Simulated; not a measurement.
Input:

Li₂S:
Space group Fm-3m (No. 225); a = b = c = 5.705 Å, α = β = γ = 90.00°

```json
[
 {"atom": "Li", "site": "8c", "symmetry": "-43m", "x": "0.2500", "y": "0.2500", "z": "0.2500"},
 {"atom": "S", "site": "4a", "symmetry": "m-3m", "x": "0.0000", "y": "0.0000", "z": "0.0000"}
]
```
(The calculation used a cell of 3 atoms; values per cell refer to that cell.)

This is the PBE-relaxed structure.

Task: All from PBE in a plane-wave PAW code, unless another level is named. Predict the formation energy from the elements (no fitted shifts).

Result: -1.36 eV/atom.

Task: And the smallest direct gap on the standard path?

Result: 4.25 eV.

Task: Give the conduction-band minimum.

Result: at X (3 equivalent valleys).

Symmetry was held in the PBE relaxation. The references are the lowest solids computed at this level, not always the standard phases.

Potentials: the later of the program's two PAW sets.
